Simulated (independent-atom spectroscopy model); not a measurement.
X-ray reflectivity of TiO₂ / La₂O₃ / SiC

Model calculation of the specular X-ray reflectivity by Parratt recursion with Névot-Croce roughness and Henke factors; no beam divergence or background; θ is the grazing angle of incidence, not 2θ. Photon energy 17479.3 eV; layers from the top.

```
layer  density (g/cm³)  thickness (nm)  roughness of its top (nm)
 TiO₂             3.81            9.14                        0.9
La₂O₃             6.27            10.1                       0.59
  SiC             3.21       substrate                       0.24
```

(θ (°), log₁₀ R): (0.070, -0.01), (0.090, -0.01), (0.110, -0.02), (0.130, -0.07), (0.150, -0.32), (0.170, -1.27), (0.190, -1.49), (0.210, -1.41), (0.230, -1.78), (0.250, -2.51), (0.270, -2.42), (0.290, -2.21), (0.310, -2.36), (0.330, -2.85), (0.350, -3.81), (0.370, -3.31), (0.390, -3.09), (0.410, -3.28), (0.430, -3.96), (0.450, -4.25), (0.470, -3.56), (0.490, -3.39), (0.510, -3.51), (0.530, -3.87), (0.550, -4.40), (0.570, -4.38), (0.590, -4.25), (0.610, -4.44), (0.630, -5.13), (0.650, -5.27), (0.670, -4.54), (0.690, -4.31), (0.710, -4.34), (0.730, -4.53), (0.750, -4.83), (0.770, -5.03), (0.790, -5.07), (0.810, -5.18), (0.830, -5.38), (0.850, -5.41), (0.870, -5.20), (0.890, -5.05), (0.910, -5.03), (0.930, -5.13), (0.950, -5.30), (0.970, -5.47), (0.990, -5.59), (1.010, -5.66), (1.030, -5.70), (1.050, -5.70), (1.070, -5.65), (1.090, -5.60), (1.110, -5.60), (1.130, -5.66), (1.150, -5.76), (1.170, -5.87), (1.190, -5.97), (1.210, -6.03), (1.230, -6.06), (1.250, -6.06)

The reflectivity stays below one half from 0.15° on. Away from its ends the grid shows 8 minima deeper than 0.02 in log₁₀ R, and log₁₀ R is -6.1 at 1.25°.
